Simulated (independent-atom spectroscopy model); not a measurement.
**X-ray reflectivity of W / TiN / Ni / Pt / SiC**

Model calculation of the specular X-ray reflectivity by Parratt recursion with Névot-Croce roughness and Henke factors; no beam divergence or background; θ is the grazing angle of incidence, not 2θ. Photon energy 8047.8 eV; layers from the top.

```csv
layer,density (g/cm³),thickness (nm),roughness of its top (nm)
W,17.06,7.01,0.17
TiN,4.72,9.15,0.82
Ni,7.93,8.77,0.84
Pt,18.63,36.4,0.51
SiC,3.21,substrate,0.94
```

(θ (°), log₁₀ R): (0.070, -0.01), (0.090, -0.01), (0.110, -0.02), (0.130, -0.02), (0.150, -0.02), (0.170, -0.03), (0.190, -0.03), (0.210, -0.03), (0.230, -0.04), (0.250, -0.04), (0.270, -0.05), (0.290, -0.05), (0.310, -0.06), (0.330, -0.07), (0.350, -0.09), (0.370, -0.17), (0.390, -0.14), (0.410, -0.09), (0.430, -0.11), (0.450, -0.14), (0.470, -0.25), (0.490, -0.69), (0.510, -0.22), (0.530, -0.21), (0.550, -0.30), (0.570, -0.50), (0.590, -0.87), (0.610, -1.10), (0.630, -0.85), (0.650, -0.79), (0.670, -0.81), (0.690, -0.89), (0.710, -1.23), (0.730, -1.61), (0.750, -2.28), (0.770, -2.46), (0.790, -1.85), (0.810, -1.94), (0.830, -1.88), (0.850, -1.99), (0.870, -2.85), (0.890, -2.45), (0.910, -2.18), (0.930, -2.01), (0.950, -1.73), (0.970, -1.71), (0.990, -1.93), (1.010, -2.05), (1.030, -2.18), (1.050, -2.61), (1.070, -2.40), (1.090, -2.12), (1.110, -2.11), (1.130, -2.08), (1.150, -2.02), (1.170, -2.17), (1.190, -2.53), (1.210, -2.76), (1.230, -2.93), (1.250, -3.14)

The reflectivity stays below one half from 0.57° on. Away from its ends the grid shows 7 minima deeper than 0.02 in log₁₀ R, and log₁₀ R is -3.1 at 1.25°. Above the critical angle this step would barely resolve the fastest fringes.
